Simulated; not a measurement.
Write an input for a single-point calculation of RaS with PBE (scalar-relativistic), a cutoff of 600 eV (density cutoff 5 times that), a Γ-centred 8×8×8 mesh and Gaussian smearing of 0.05 eV, without spin polarisation. Forces, stress and eigenvalues are wanted. The structure:
```
CELL_PARAMETERS angstrom
0.0000000000 3.7299562272 3.7299562272
3.7299562272 0.0000000000 3.7299562272
3.7299562272 3.7299562272 0.0000000000
ATOMIC_POSITIONS crystal
Ra 0.0000000000 0.0000000000 0.0000000000
S 0.2500000000 0.2500000000 0.2500000000
```

```yaml
crystal:
  lattice:
    - [0.0, 3.7299562272, 3.7299562272]
    - [3.7299562272, 0.0, 3.7299562272]
    - [3.7299562272, 3.7299562272, 0.0]
  atoms:
    - { symbol: Ra, position: [0.0, 0.0, 0.0] }
    - { symbol: S, position: [0.25, 0.25, 0.25] }
basis:
  ecutwfc: 600
  ecutrho_ratio: 5
kpoints:
  mp_grid: { grid: [8, 8, 8] }
hamiltonian:
  xc: pbe
scf:
  occupations: { method: gaussian, width: 0.05 }
output:
  forces: true
  stress: true
  eigenvalues: true
```

Run as written, it has 26 valence electrons, 3479 plane waves at Γ, 24 symmetry operations and 29 irreducible k-points; it took 8 SCF iterations in all. It took roughly 6 core-seconds on a shared host.

This is a trial structure: the heavier alkaline earths' oxides and chalcogenides take the rock-salt structure.
